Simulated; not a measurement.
LiNbO₃:
```xyz
10
Lattice="2.5947 1.4981 4.6718 -2.5947 1.4981 4.6718 0.0000 -2.9961 4.6718" Properties=species:S:1:pos:R:3 pbc="T T T"
Li     0.0000     0.0000     9.9066
Li     0.0000     0.0000     2.8990
Nb     0.0000     0.0000    13.8481
Nb     0.0000     0.0000     6.8405
O     -0.6424     1.4585     8.2964
O     -0.9419    -1.2855     8.2964
O      1.5843    -0.1730     8.2964
O     -1.6528     0.2125     5.9605
O      1.0105     1.3251     5.9605
O      0.6424    -1.5376     5.9605
```

Relaxed with PBE. Special points in fractions of this cell's reciprocal vectors: Γ (0.000, 0.000, 0.000); T (0.500, 0.500, 0.500); H2 (0.765, 0.235, 0.500); H0 (0.500, -0.235, 0.235); L (0.500, 0.000, 0.000); S0 (0.368, -0.368, 0.000); S2 (0.632, 0.000, 0.368); F (0.500, 0.000, 0.500).

Question: List the band energies nearest the valence-band maximum at these points for the unnamed program at the PBE with spin–orbit coupling level (PAW).

Answer: In eV from the valence-band maximum; about four levels below and three above (degenerate sets whole), none deeper than 8.9 eV; points with the same levels are listed once.

```csv
k,below,above
Γ,-0.02 -0.02 -0.01 -0.01,3.56 3.56 3.58 3.58
T,-0.31 -0.31 -0.31 -0.31,4.54 4.54 4.54 4.54
H2,-0.28 -0.28 -0.26 -0.26,3.81 3.81 3.89 3.89
L,-0.23 -0.23 -0.22 -0.22,3.81 3.81 3.84 3.84
S0,-0.41 -0.39 -0.13 -0.12,3.50 3.56 4.00
F,-0.51 -0.51 -0.20 -0.20,3.65 3.65 4.09 4.09
```

Space group R3c. The cell was relaxed with PBE under the symmetry of its start. The run is not spin-polarised.

Potentials: the later of the program's two PAW sets.
